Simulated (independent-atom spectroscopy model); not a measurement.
Microprobe k-ratios of SrFe₂As₂

Material: SrFe₂As₂, density 6.09 g/cm³ (from a cell in the Crystallography Open Database). Simulated microprobe data: single-scattering Monte Carlo (8000 tracks, Dirac elastic cross sections, Joy-Luo stopping), k-ratios against notional pure-element standards, absorption on the way out, no fluorescence or Coster-Kronig feeding. H to Be give no line.

Beam 25 keV at normal incidence, take-off angle 52.5°.

| line | mass share (%) | k-ratio | k / mass fraction | escaping fraction | mean depth (nm) |
| --- | --- | --- | --- | --- | --- |
| Sr Lα | 25.1 | 0.131 | 0.52 | 0.35 | 700 |
| Fe Kα | 32.0 | 0.329 | 1.03 | 0.94 | 600 |
| As Lα | 42.9 | 0.252 | 0.59 | 0.34 | 720 |

Run: 1.3 s of CPU time on 1 thread of Intel(R) Xeon(R) Processor @ 2.60GHz (shared host), peak memory 0.87 GiB. The time includes the standards where they had not yet been cached.
